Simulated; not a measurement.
Li (fcc (Cu type), Fm-3m), a = b = c = 4.369 Å, α = β = γ = 90.00°; the cell used has 1 atom.

Relaxed with DFT-r²SCAN+D4 with PAW potentials. Indices refer to the conventional cell of Fm-3m, a = 4.369 Å, b = 4.369 Å, c = 4.369 Å, α = 90.00°, β = 90.00°, γ = 90.00°.

Question: Simulate the powder diffraction pattern (Fe Kα, λ = 1.93735 Å; lines above 1 %) up to 2θ = 90°.

Answer: Simulated powder pattern, Fe Kα, λ = 1.93735 Å (kinematic, ideal powder, no thermal factors, no anomalous dispersion; the 30 strongest lines at most, above 1 %, up to 2θ = 90°):

| 2θ (°) | d (Å) | I/Imax (%) | hkl |
|---|---|---|---|
| 45.16 | 2.523 | 100 | (111) |
| 52.64 | 2.185 | 49 | (200) |
| 77.67 | 1.545 | 32 | (220) |

The first step of the workflow began from a Materials Project structure, measured or hypothetical; the Crystallography Open Database files this formula in space group No. 225, but the cells were not matched. It is not the phase usual at ambient conditions (space group No. 229). Symmetry was held in the r²SCAN+D4 relaxation; whether a distortion lowers the energy is not shown. The pairwise dispersion correction was not fitted to metals.

Potentials: the earlier of the program's two PAW sets.
